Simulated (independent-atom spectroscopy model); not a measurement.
X-ray reflectivity of CeO₂ / Si

Calculated: specular X-ray reflectivity by Parratt recursion with Névot-Croce roughness and Henke factors; no beam divergence or background; θ is the grazing angle of incidence, not 2θ. Photon energy 8047.8 eV; layers from the top.

```tsv
layer	density (g/cm³)	thickness (nm)	roughness of its top (nm)
CeO₂	7.13	5.52	0.58
Si	2.33	substrate	0.74
```

(θ (°), log₁₀ R): (0.100, -0.04), (0.150, -0.06), (0.200, -0.10), (0.250, -0.31), (0.300, -0.48), (0.350, -0.65), (0.400, -0.82), (0.450, -1.01), (0.500, -1.21), (0.550, -1.43), (0.600, -1.68), (0.650, -1.95), (0.700, -2.25), (0.750, -2.60), (0.800, -2.99), (0.850, -3.38), (0.900, -3.55), (0.950, -3.48), (1.000, -3.37), (1.050, -3.31), (1.100, -3.29), (1.150, -3.32), (1.200, -3.38), (1.250, -3.48), (1.300, -3.60), (1.350, -3.76), (1.400, -3.94), (1.450, -4.15), (1.500, -4.39), (1.550, -4.63), (1.600, -4.85), (1.650, -4.99), (1.700, -5.03), (1.750, -5.01), (1.800, -4.99), (1.850, -4.99), (1.900, -5.02), (1.950, -5.08), (2.000, -5.16), (2.050, -5.26)

The reflectivity stays below one half from 0.25° on. Away from its ends the grid shows 2 minima deeper than 0.02 in log₁₀ R, and log₁₀ R is -5.3 at 2.05°.
